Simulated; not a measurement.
BeS (NiAs type, P6_3/mmc) at seven volumes, PBEsol in a plane-wave PAW code, shape and atoms relaxed at each. One row is withheld.

```csv
V (Å³/atom),P (GPa)
10.976,12.94
11.338,7.98
11.699,3.70
12.061,0.00
12.423,?
12.785,-5.98
13.147,-8.38
```

Question: Fit the shown pressures and predict the withheld one.

Answer: Third-order Birch–Murnaghan: P = (3/2)B₀(x^(7/2) − x^(5/2))[1 + (3/4)(B′ − 4)(x − 1)] with x = (V₀/V)^(2/3). Least squares on the six rows gives V₀ = 12.061 Å³/atom, B₀ = 114.7 GPa, B′ = 3.83. At V = 12.423, x = 0.9805 and P = -3.21 GPa. The run itself gave -3.21 GPa.

This is a known high-pressure phase of the composition, computed here between -8.38 and 12.94 GPa, without thermal motion. Symmetry was held in the PBEsol relaxation. At this level the phase is dynamically unstable at its zero-pressure volume (imaginary phonons).

Potentials: the earlier of the program's two PAW sets. The files were generated under PBE; for other functionals the program regenerates the frozen cores, and for LDA and PBEsol the local potential too.
